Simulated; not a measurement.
InN (rock salt, space group No. 225) at seven volumes, HSE06 in a plane-wave PAW code, scaled uniformly. One row is withheld.

| V (Å³/atom) | P (GPa) | gap on the k-mesh (eV) |
|---|---|---|
| 11.352 | 22.50 | 1.87 |
| 11.726 | 13.69 | 1.59 |
| 12.100 | 6.25 | 1.31 |
| 12.474 | -0.02 | 1.05 |
| 12.849 | ? | ? |
| 13.223 | -9.78 | 0.57 |
| 13.597 | -13.54 | 0.34 |

Q: Fit the shown pressures and predict the withheld one.

A: P = (3/2)B₀(x^(7/2) − x^(5/2))[1 + (3/4)(B′ − 4)(x − 1)] with x = (V₀/V)^(2/3). Least squares on the six rows gives V₀ = 12.473 Å³/atom, B₀ = 192 GPa, B′ = 4.66. At V = 12.849, x = 0.9804 and P = -5.32 GPa. The run itself gave -5.32 GPa.

Q: Do the same for the gap.

A: A parabola in y = ln(V/V₀) gives E_g = 1.05 + (-8.5)y + (2)y² eV; at y = 0.0297 that is 0.80 eV. The run gave 0.81 eV.

Space group Fm-3m (rock salt). This is a known high-pressure phase of the composition, computed here at zero temperature and at the pressures in the table. Symmetry was held in the HSE06 relaxation; whether a distortion lowers the energy is not shown. Scalar-relativistic: spin–orbit coupling is off unless named, which matters more the heavier the elements.

Potentials: the later of the program's two PAW sets.
